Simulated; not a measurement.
**Reading a calculation: RaS in the WC-type structure**

Computed with an electronic-structure code (plane waves, PAW, 600 eV cutoff): r²SCAN, scalar-relativistic, no spin polarisation, 6×6×6 k-mesh, Gaussian smearing of 0.05 eV; PAW files: the program's generated set soft_2.

This is a trial structure: the heavier alkaline earths' oxides and chalcogenides take the rock-salt structure.

The relaxed structure (symmetry read at 0.01 Å). The structure is hexagonal, space group P-6m2 (No. 187). Conventional cell: a = 4.484 Å, b = 4.484 Å, c = 4.095 Å, α = 90.00°, β = 90.00°, γ = 120.00°. Ra (site symmetry -6m2) has 6 S at 3.30 Å as nearest neighbours. Around S (site symmetry -6m2) lie 6 Ra at 3.30 Å. (Neighbours are counted to 15 % beyond the shortest distance.)

**Question.** Should it be a metal or an insulator?

**Answer.** Formal charges Ra²⁺, S²⁻ balance and leave closed shells on every ion, so a band insulator is expected, and the gap is 2.44 eV.

**Question.** How ionic is it?

**Answer.** Bader charges against formal ones: Ra +1.49 (+2), S −1.49 (−2). The cations give up 74 % of the formal charge; Bader charges stay under formal ones because the anions' density reaches into the cations' basins.

**Question.** How stiff is it, in energy terms?

**Answer.** B0·V0 = 38.0 GPa × 35.63 Å³ = 8.45 eV/atom sets the scale: near the minimum ΔE ≈ ½ B0 V0 x², with x = V/V0 − 1, and a pressure of 0.4 GPa squeezes the volume by about 1 %. At the ends of the curve: x = −3.9 % predicts 6.5 meV/atom and the run gives 6.9; x = +7.1 % predicts 21.2 meV/atom and the run gives 18.9. The curve is steeper than the parabola on the compressed side and flatter on the expanded side: the bulk modulus rises with pressure.

**Question.** Which Debye temperature follows from the elastic moduli?

**Answer.** K = 38 GPa and G = 17.4 GPa (Hill). With a density of 6.009 g/cm³ (mean mass 129.0 u, 35.66 Å³/atom), K = 38.2 and G = 17.39 GPa from the unrounded constants, v_l = √((K + 4G/3)/ρ) = 3200 m/s and v_t = √(G/ρ) = 1700 m/s. The mean [(1/v_l³ + 2/v_t³)/3]^(−1/3) is 1900 m/s, and θ_D = (ħ/k_B)(6π²/V)^(1/3) v_m ≈ 170 K, with V the volume an atom.

All results together:

- Volume: 35.66 Å³/atom
- Band gap: 2.44 eV
- Smallest direct gap: 2.44 eV
- Bader charges: Ra 1.49; S -1.49 e
- Formation energy from the elements (0 K, uncorrected): -2.14 eV/atom
- Bulk modulus (Birch–Murnaghan): 38 GPa
- Pressure derivative B0′: 4.2
- Shear modulus (Hill): 17.4 GPa
- Young's modulus: 45 GPa
- Poisson's ratio: 0.30
- Elastically stable: yes

Kohn–Sham gaps of semilocal functionals lie under measured ones, often by a third or more. For elements this heavy, spin–orbit coupling would shift levels and gaps; it isn't included here.

Wall times with 2 atoms in the input, where recorded: r2SCAN fixed-volume relaxation (5 runs), 28 to 40 s each; r2SCAN single point, 62 s; r2SCAN elastic-constant run, 4.4 min. They ran on 2 threads of Arm Neoverse N1. Launch command: `dft run input.yaml --threads 2 --pin off --max-ram 3072MiB --backend cpu --events-out ev --progress --plain --runs-dir out`. The times give a sense of scale, and aren't a controlled comparison. The hosts were shared with other jobs. The program was a development build.
